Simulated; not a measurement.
Li3Sb and its competing phases

The calculation used DFT PBE, scalar-relativistic, plane waves, PAW. Settings: cutoff 420 eV, Γ-centred meshes spaced at most about 0.3 Å⁻¹ (2π included), Gaussian smearing. No spin polarisation.

The zero of energy is the elements' standard structures at the same level; no fitted shifts are applied.

All energies are static (0 K, no zero-point motion). These runs have no spin–orbit coupling, which can matter for Sb.

The competitors are the elements and 3 reference phases of this chemical system (from databases or known types: Li2Sb, Li3Sb, LiSb3), relaxed at the same level; other known phases may be missing.

The candidate was reached from: Li3N type (P6/mmm).

```cif
data_structure
_symmetry_space_group_name_H-M 'P 1'
_symmetry_Int_Tables_number 1
_cell_length_a 4.8526
_cell_length_b 4.8526
_cell_length_c 5.3116
_cell_angle_alpha 90.000
_cell_angle_beta 90.000
_cell_angle_gamma 120.000
_cell_volume 108.32
loop_
_atom_site_label
_atom_site_type_symbol
_atom_site_fract_x
_atom_site_fract_y
_atom_site_fract_z
_atom_site_occupancy
Li1 Li 0.00000 0.00000 0.50000 1
Li2 Li 0.33333 0.66667 0.00000 1
Li3 Li 0.66667 0.33333 0.00000 1
Sb1 Sb 0.00000 0.00000 0.00000 1
```

Question: Where does it stand against these competitors?

Answer: Not the lowest form: another structure of the same formula lies lower. Its formation energy is -0.509 eV/atom. The lowest competing phase at this composition is this:

```
phase      space group  source  share of atoms  ΔE_f (eV/atom)
Li3Sb  Fm-3m (No. 225)     COD          1.0000          -0.644
```

The candidate lies 135 meV/atom above this phase. The candidate matches no cell in the subsets of the Crystallography Open Database and the Materials Project at hand. It is metastable at best. Whether it is a true minimum wasn't tested by phonons. It has the Li3N type.
